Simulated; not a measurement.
ZrB2Ru3: molecular dynamics

The command:

```bash
dft run input.yaml --threads 2 --pin off --max-ram 2560MiB --backend cpu --events-out ev --progress --plain --runs-dir out
```

Input:

```yaml
crystal:
  lattice:
    - [4.236736, 0.73175, -0.058149]
    - [-0.66043, 3.71488, 0.080391]
    - [-0.709502, -0.813109, 4.378772]
  atoms:
    - { symbol: Zr, position: [0.812899, 0.402783, 0.309171] }
    - { symbol: Ru, position: [0.878389, 0.757303, 0.869318] }
    - { symbol: Ru, position: [0.371375, 0.509848, 0.851927] }
    - { symbol: Ru, position: [0.464841, 0.998436, 0.531623] }
    - { symbol: B, position: [0.305958, 0.530444, 0.290538] }
    - { symbol: B, position: [0.213553, 0.111308, 0.119972] }
kpoints:
  mp_grid: { grid: [4, 4, 3] }
magnetization:
  spin_polarized: false
scf:
  occupations: { method: tetrahedron }
  mixing: { preconditioner: ldos }
hamiltonian:
  pseudopotentials: { kind: paw }
  xc: pbe
basis:
  ecutwfc: 420
md:
  timestep: 1.0
  n_steps: 20
  ensemble: nve
  temperature: 2000.0
  initial_velocities: maxwell_boltzmann
  seed: 378488
```

Origin of the cell: a disordered cell, so it need not be a known compound.

Output (shortened):

```
Error: inconsistent input (scf.mixing.preconditioner, scf.occupations.method): ldos needs the smeared local DOS at the Fermi level to build its model. With no smearing kernel (method: fixed, a smearing width below the step floor, tetrahedron integration, or explicit occupations) the LDOS field is never tabulated. Use a smearing scheme with a finite width, or preconditioner: auto
```

The input was rejected before any iteration.

The run behind this (6 atoms in its input) lasted 0.01 s of wall time on 2 threads (processor not recorded). The program was a development build.
